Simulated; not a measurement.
A starting guess for Mo:

```yaml
crystal:
  lattice:
    - [2.59641, 0.00000, 0.00000]
    - [0.00000, 2.59641, 0.00000]
    - [0.00000, 0.00000, 2.59641]
  atoms:
    - { symbol: Mo, position: [0.00000, 0.00000, 0.00000] }
```

### Question
What pressure does PBE in a plane-wave PAW code find here?

### Answer
0.6 GPa.

### Question
Cell and atoms are relaxed under the start's symmetry. What changes?

### Answer
The volume grows by 0.3 % and the energy changes by 0 meV/atom; space group Pm-3m. Structure at the end of this first relaxation, on a coarse k-mesh:
```yaml
crystal:
  lattice:
    - [2.59910, 0.00000, 0.00000]
    - [0.00000, 2.59910, 0.00000]
    - [0.00000, 0.00000, 2.59910]
  atoms:
    - { symbol: Mo, position: [0.00000, 0.00000, 0.00000] }
```

A made-up cell: these elements were put on the sites of a structure type; neither database checked (COD, Materials Project) lists it. It is not the phase usual at ambient conditions (space group No. 229). Symmetry was held in the PBE relaxation; whether a distortion lowers the energy is not shown. No spin polarisation was allowed.

Potentials: the later of the program's two PAW sets.
